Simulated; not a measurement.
Input file for the unnamed code:

Unnamed-code input:
```yaml
crystal:
  lattice:
    - [4.8008096209, 0.0, 0.0]
    - [0.0, 4.8008096209, 0.0]
    - [0.0, 0.0, 3.1752066102]
  atoms:
    - { symbol: Zn, position: [0.0, 0.0, 0.0] }
    - { symbol: Zn, position: [0.5, 0.5, 0.5] }
    - { symbol: F, position: [0.304369111, 0.304369111, 0.0] }
    - { symbol: F, position: [0.195630889, 0.804369111, 0.5] }
    - { symbol: F, position: [0.695630889, 0.695630889, 0.0] }
    - { symbol: F, position: [0.804369111, 0.195630889, 0.5] }
kpoints:
  mp_grid: { grid: [6, 6, 9] }
  band_path:
    path:
      - [[0.0, 0.0, 0.0], [0.0, 0.5, 0.0], [0.5, 0.5, 0.0], [0.0, 0.0, 0.0], [0.0, 0.0, 0.5], [0.0, 0.5, 0.5], [0.5, 0.5, 0.5], [0.0, 0.0, 0.5]]  # Γ-X-M-Γ-Z-R-A-Z
      - [[0.0, 0.5, 0.0], [0.0, 0.5, 0.5]]  # X-R
      - [[0.5, 0.5, 0.0], [0.5, 0.5, 0.5]]  # M-A
      - [VBM, CBM]
    npoints: 12
basis: { xc_grid: 2 }
hamiltonian:
  xc: pbe
  pseudopotentials: { kind: paw }
scf:
  n_extra_bands: 12
  convergence: { dr2_threshold: 0.0000000001 }
  occupations: { method: fixed }
checkpoint: { write: static.run }
output:
  forces: true
  stress: true
  eigenvalues: true
  cutoff_correction: 700 eV
  dos:
    e_range: [-15.0, 12.0]
    de: 0.05
    nscf_kmesh: { grid: [9, 9, 13] }
    projected: { site_lists: { cell: [F, Zn] } }
```

Output (shortened):

```
Pseudopotentials: kind: paw
Pseudopotential: Zn, paw, valence charge 12
Pseudopotential: F, paw, valence charge 7
Functional definition: PBE
Crystal: 6 atoms, lattice volume = 73.181 Å³
Basis set: ecut = 420 eV, 1431 PW (Γ), exchange–correlation on 72×72×48 points (8 copies of the dense FFT grid, shifted against one another)
Bands: 38, of which v1, the nominal top of the filled ones, is band 26 counted from 1 (25 counted from 0)
Symmetry: 16 space group operations
Space group: P42/mnm (ITA 136), of the structure as read, at distance tolerance 4.2e-5 Å
k-points: 50 of 324
Initial wavefunctions: pseudopotential atomic-orbital guess
Eigensolver: davidson
Functional: x = pbe(κ = 0.804, μ = 0.2195149727645171), c = pbe(β = 0.06672455060314922)
SCF iter   1: F=—  HF=-9874.194240 eV  |F-HF|=—  |Δ(HF+E_count)|=         —  Δρ=8.57e-4  dr2=1.57e-4  ethr=1.77e-3  ⟨swp⟩=5.0  Hψ=6813  notcnv=0  defer=499
all-band conjugate gradients solve this SCF's bands
preconditioner: auto → Resta (q_TF=auto, 2.577 Å⁻¹)
SCF iter   2: F=—  HF=-9874.195336 eV  |F-HF|=—  |Δ(HF+E_count)|=   1.10e-3  Δρ=4.80e-4  dr2=6.17e-5  ethr=3.02e-7  ⟨swp⟩=2.8  Hψ=3996  notcnv=0  defer=500
SCF iter   3: F=—  HF=-9874.195287 eV  |F-HF|=—  |Δ(HF+E_count)|=   4.94e-5  Δρ=2.49e-4  dr2=1.17e-5  ethr=1.19e-7  ⟨swp⟩=2.5  Hψ=2627  notcnv=0  defer=497
SCF iter   4: F=—  HF=-9874.195368 eV  |F-HF|=—  |Δ(HF+E_count)|=   8.09e-5  Δρ=6.36e-5  dr2=1.96e-6  ethr=2.24e-8  ⟨swp⟩=2.0  Hψ=2850  notcnv=0  defer=496
SCF iter   5: F=—  HF=-9874.195368 eV  |F-HF|=—  |Δ(HF+E_count)|=   4.03e-8  Δρ=3.42e-5  dr2=4.38e-7  ethr=3.77e-9  ⟨swp⟩=2.0  Hψ=2836  notcnv=0  defer=351
SCF iter   6: F=—  HF=-9874.195368 eV  |F-HF|=—  |Δ(HF+E_count)|=   2.07e-7  Δρ=8.28e-6  dr2=3.70e-8  ethr=8.43e-10  ⟨swp⟩=2.0  Hψ=2649  notcnv=0  defer=351
SCF iter   7: F=—  HF=-9874.195368 eV  |F-HF|=—  |Δ(HF+E_count)|=   9.28e-8  Δρ=1.63e-6  dr2=1.81e-9  ethr=7.11e-11  ⟨swp⟩=2.0  Hψ=2602  notcnv=0  defer=351
SCF iter   8: F=—  HF=-9874.195368 eV  |F-HF|=—  |Δ(HF+E_count)|=   2.29e-9  Δρ=4.30e-7  dr2=1.09e-10  ethr=3.48e-12  ⟨swp⟩=2.0  Hψ=2639  notcnv=0  defer=351
SCF iter   9: F=-9874.195368 eV  HF=-9874.195368 eV  |F-HF|=0.00e0  |Δ(HF+E_count)|=  2.00e-11  Δρ=1.39e-7  dr2=1.07e-11  ethr=1.00e-12  ⟨swp⟩=10.1  Hψ=10233  notcnv=0
SCF 1 converged in 9 iterations: F = -9874.195368 eV  dr2 = 1.07e-11
NSCF: frozen V_eff on 40 k-points
NSCF: frozen V_eff on 40 k-points
NSCF: frozen V_eff on 40 k-points
NSCF: frozen V_eff on 40 k-points
NSCF: frozen V_eff on 11 k-points
NSCF: frozen V_eff on 12 k-points
NSCF: frozen V_eff on 12 k-points
NSCF: frozen V_eff on 12 k-points
NSCF: frozen V_eff on 5 k-points
NSCF: frozen V_eff on 5 k-points
NSCF: frozen V_eff on 124 k-points
NSCF: frozen V_eff on 105 k-points
SCF converged after 9 iterations
Free energy (F): -9874.195368 eV
Harris-Foulkes:  -9874.195368 eV  (|F-HF|=0.00e0)
Internal energy: -9874.195368 eV  (E = F + TS)
E sigma→0 (E₀):  -9874.195368 eV
Estimated correction to a cutoff of 700 eV: -0.032849 eV
Fermi energy:    2.897615 eV
--- Per-component energies (eV) ---
  E_band       = -131.361347
  E_kinetic    = 1085.073694
  E_local      = -5883.913067  (includes V_loc(G=0)·N_el)
  E_nonlocal   = 1543.266060
  E_hartree    = 2360.629416
  E_xc         = -587.795556
  E_vxc        = -505.792445  (∫ρ·V_xc dr)
  E_paw        = -4477.393202  (= ΣΔE_a)
  E_vpaw       = -1091.261884  (= ΣTr[D̂ρ^β])
  E_aug_tail   = 0.007372  (compensation charges beyond the density's cutoff)
  E_ewald      = -3914.070085
  E_smearing   =  0.000000  (= −TS)
  E_closure    = 0.000000  (closes the sum)
  Σ components = -9874.195368   (vs F -9874.195368, Δ=0.00e0)
  [band-id]    e_kinetic+e_local+e_nonlocal+2·e_hartree+e_vxc+e_vpaw+e_augmentation_tail = -131.361439   (vs E_band -131.361347, Δ=-9.16e-5)
--- Forces (eV/Å), atoms counted from 1 ---
  atom   1  Zn     0.00000000     0.00000000     0.00000000
  atom   2  Zn     0.00000000     0.00000000     0.00000000
  atom   3  F      0.00080604     0.00080604     0.00000000
  atom   4  F     -0.00080604     0.00080604     0.00000000
  atom   5  F     -0.00080604    -0.00080604     0.00000000
  atom   6  F      0.00080604    -0.00080604     0.00000000
  max |Σ_I F_I| component: 8.67e-19 eV/Å
--- Stress (GPa, compression-positive) ---
        0.005493       0.000000       0.000000
        0.000000       0.005493       0.000000
        0.000000       0.000000      -0.007932
  P = ⅓ Tr σ = 0.0010 GPa (0.010 kbar)
  The stress holds the Pulay correction. Without it, at fixed plane waves, as pw.x and ABINIT print it: P = -0.8021 GPa
  The stress includes an estimate of the error left by incomplete SCF convergence (largest component 0.0001 GPa).
--- Band table (eV; the first three rows and the last of 50) ---
  k-point 0: bands = ["-18.4538", "-17.7783", "-17.7783", "-17.7501", "-2.7682", "-2.0365", "-1.3557", "-1.3557", "-1.1979", "-0.0839", "-0.0249", "-0.0217", "-0.0217", "0.0196", "0.0196", "0.0862", "0.1132", "0.4303", "1.1850", "1.4268", "1.7012", "1.7012", "2.0470", "2.6724", "2.6724", "2.8976", "6.4238", "11.9924", "12.6298", "12.6298", "16.3315", "16.4383", "17.6138", "17.6138", "17.8914", "18.2554", "20.5113", "24.0211"]
  k-point 1: bands = ["-18.4177", "-17.7730", "-17.7730", "-17.7541", "-2.6722", "-1.9956", "-1.3696", "-1.3696", "-1.1348", "-0.3126", "-0.1385", "-0.0632", "-0.0632", "-0.0229", "0.0800", "0.1000", "0.1000", "0.7617", "0.9420", "1.4197", "1.7003", "1.7003", "1.9948", "2.5268", "2.5268", "2.8091", "6.8473", "12.0567", "12.9525", "12.9525", "16.3371", "16.3844", "17.4776", "17.6286", "17.6286", "18.0016", "20.7374", "22.5900"]
  k-point 2: bands = ["-18.3179", "-17.7719", "-17.7595", "-17.7595", "-2.4054", "-1.8905", "-1.3626", "-1.3626", "-0.9568", "-0.8574", "-0.3806", "-0.2018", "-0.2018", "-0.0279", "0.0644", "0.2786", "0.2786", "0.5393", "1.0877", "1.4027", "1.6694", "1.6694", "1.8537", "2.2355", "2.2355", "2.5497", "7.8753", "12.1554", "13.7907", "13.7907", "15.8474", "16.5049", "16.5550", "17.6387", "17.6387", "17.8973", "20.7965", "21.2125"]
  k-point 49: bands = ["-17.9326", "-17.9326", "-17.7639", "-17.7639", "-2.0345", "-2.0345", "-1.3553", "-1.3553", "-1.2124", "-1.2124", "-0.8291", "-0.8291", "-0.1738", "-0.1738", "0.1292", "0.1292", "0.5171", "0.5171", "1.5940", "1.5940", "1.7095", "1.7095", "1.9278", "1.9278", "2.1508", "2.1508", "10.8232", "10.8232", "14.2828", "14.2828", "15.1485", "15.1485", "15.6838", "15.6838", "19.8513", "19.8513", "22.0196", "22.0196"]
  band table: 38 of 38 bands, residual norms ≤ 1.0e-3 eV
```

Cost: roughly 40 core-seconds on shared cores.

Space group P4_2/mnm (rutile). The PBE relaxation kept the symmetry of its start.

Potentials: the later of the program's two PAW sets.

The unnamed code is a plane-wave DFT program.
